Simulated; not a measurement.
AgI:
```yaml
crystal:
  lattice:
    - [4.47283, 0.00000, 0.00000]
    - [-2.23641, 3.87358, 0.00000]
    - [0.00000, 0.00000, 14.96926]
  atoms:
    - { symbol: Ag, position: [0.00000, 0.00000, 0.32295] }
    - { symbol: Ag, position: [0.00000, 0.00000, 0.82295] }
    - { symbol: Ag, position: [0.66667, 0.33333, 0.42712] }
    - { symbol: Ag, position: [0.33333, 0.66667, 0.92712] }
    - { symbol: I, position: [0.00000, 0.00000, 0.01449] }
    - { symbol: I, position: [0.00000, 0.00000, 0.51449] }
    - { symbol: I, position: [0.66667, 0.33333, 0.23544] }
    - { symbol: I, position: [0.33333, 0.66667, 0.73544] }
```

r²SCAN+D4 in a plane-wave PAW code gives a gap of 1.97 eV without spin–orbit coupling, maximum at Γ, minimum at Γ.

Problem. What happens when spin–orbit coupling is switched on?

Solution. The gap drops by 0.28 eV, to 1.69 eV; maximum at Γ, minimum at Γ.

Problem. Give the electron effective mass with spin–orbit coupling.

Solution. 0.20, 0.28, 0.28 mₑ (principal values).

Problem. Give the hole effective mass with spin–orbit coupling.

Solution. 0.40, 0.40, 1.9 mₑ (principal values).

Space group P6_3mc. The first step of the workflow began from a Materials Project structure, measured or hypothetical. Its sites differ from those of the usual phase in this space group: another stacking or structure type. The cell was relaxed with r²SCAN+D4 under the symmetry of its start; its stability against distortions is not shown here. No spin polarisation was allowed.

Potentials: the later of the program's two PAW sets.
